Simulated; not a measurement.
# Data sheet: GaAs (DFT)

GaAs:
```cif
data_AsGa
_chemical_formula_sum 'As1 Ga1'
_space_group_name_H-M_alt 'P 1'
_space_group_IT_number 1
_cell_length_a 3.75059
_cell_length_b 3.75059
_cell_length_c 3.75059
_cell_angle_alpha 60.000
_cell_angle_beta 60.000
_cell_angle_gamma 60.000
loop_
_space_group_symop_operation_xyz
  'x, y, z'
loop_
_atom_site_label
_atom_site_type_symbol
_atom_site_fract_x
_atom_site_fract_y
_atom_site_fract_z
_atom_site_occupancy
As1 As 0.00000 0.00000 0.00000 1
Ga1 Ga 0.50000 0.50000 0.50000 1
```

Space group Fm-3m (No. 225), rock salt; conventional cell a = b = c = 5.304 Å, α = β = γ = 90.00°.

Method: DFT-PBEsol with PAW potentials. Geometry: relaxed at this level of theory. Other levels are named where they apply.

Cell and energy:

```yaml
volume_per_atom: 18.65 Å³
density: 6.44 g/cm³
Formation energy from the elements (no fitted shifts): -46 meV/atom
```

Electronic structure:

```yaml
electronic_character: metallic (no gap)
Density of states at the Fermi level: 0.52 states/eV per atom (mean over ±0.08 eV)
Gap with spin–orbit coupling: none (metallic)
```

Mechanics:

```yaml
Bulk modulus (Birch–Murnaghan fit): 81.5 GPa
Pressure derivative B′: 4.7
Elastic constants (relaxed ions, GPa): C11 = 161, C12 = 42.3, C44 = 13.8
mechanical_stability: stable (all eigenvalues of C positive)
hill_bulk_and_shear_moduli: 81.9 and 26.0 GPa
Young's modulus: 70.6 GPa
Poisson's ratio: 0.36
debye_temperature_from_the_elastic_constants: 254 K
```

Phonons:

```yaml
highest_zone_centre_frequency: 127 cm^-1
zone_centre_stability: no imaginary mode at Γ
```

The start of the workflow was typed in or built on a structure type; neither database checked (COD, Materials Project) lists it. It is not the phase usual at ambient conditions (space group No. 216). The cell was relaxed with PBEsol under the symmetry of its start. As this level gives no gap, shear constants depend on the k-mesh and smearing (Fermi–Dirac, 0.1 eV here). As this level gives no gap, phonon frequencies hold no LO–TO term and depend on the k-mesh and smearing (Fermi–Dirac, 0.1 eV here). The references are the lowest solids computed at this level, not always the standard phases. Spin–orbit coupling is left out wherever it is not named.

Potentials: the earlier of the program's two PAW sets. The files were generated under PBE; for other functionals the program regenerates the frozen cores, and for LDA and PBEsol the local potential too.
